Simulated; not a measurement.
# CaSn₂O₅ — ¹¹⁹Sn Mössbauer parameters

Cell: a Materials Project structure (computed, not necessarily an observed phase), taken as it stands.

Space group Cmcm (No. 63); a = 4.0011, b = 10.9183, c = 10.8637 Å.

| site | Wyckoff | site symmetry | x | y | z |
| --- | --- | --- | --- | --- | --- |
| Ca | 4c | m2m | 0.5000 | 0.3074 | 0.7500 |
| Sn | 8f | m.. | 0.5000 | 0.6318 | 0.5629 |
| O7 | 4c | m2m | 0.5000 | 0.3015 | 0.2500 |
| O9 | 8f | m.. | 0.5000 | 0.8057 | 0.0532 |
| O13 | 8f | m.. | 0.5000 | 0.4526 | 0.6092 |

One atom of each set is listed; the run and its k-mesh use a cell of 16 atoms with edges of 5.81, 5.81, 10.86 Å.

Level of theory: DFT, r2SCAN, plane waves and PAW, scalar-relativistic, 500 eV cutoff, Γ-centred 6×6×2 k-points, Fermi–Dirac smearing 0.02 eV.

Isomer shifts (against SnO₂) follow from the electron density at the nucleus, δ = α(ρ − ρ₀), with α = 0.093 mm s⁻¹ a₀³ and ρ₀ = 183072.84 a₀⁻³ from a line fitted to 8 measured compounds at this level of theory (rms miss 0.14 mm/s). ΔE_Q = ½eQV_zz(1 + η²/3)^½ with Q = -0.132 b for the 23.9 keV state.

(1) Give the isomer shift and quadrupole splitting of each Sn site.

Answers

(1) 

| site | atoms | first shell | ρ − ρ₀ (a₀⁻³) | δ (mm/s) | ΔE_Q (mm/s) | η |
| --- | --- | --- | --- | --- | --- | --- |
| Sn | 4 | 6 O at 2.02–2.28 Å | 2.5 | 0.23 | -0.42 | 0.82 |

The shift of Sn is typical of Sn(IV) in an ionic setting.

At this cell the r2SCAN pressure is -6 GPa, so with r2SCAN the cell would shrink if it were relaxed. The entry's cell may itself be off. The largest force is 0.5 eV/Å, so the atoms aren't at the calculated equilibrium and relaxing them would move these values. Without spin–orbit coupling (the program notes it for Sn) the gradients can shift by some per cent, and by up to a factor of two, as the program warns. With these PAW files V_zz is typically within 2 to 3 % of all-electron values, but misses above 10 % occur on Sn.

Hardware: 1 thread of Arm Neoverse V2 (aarch64; 8 cores open to the job, memory cap 2.5 GiB, no GPU), a shared host with a load of 0.4 a core. Wall time 80 s, CPU time 80 s, peak memory 1.4 GiB.
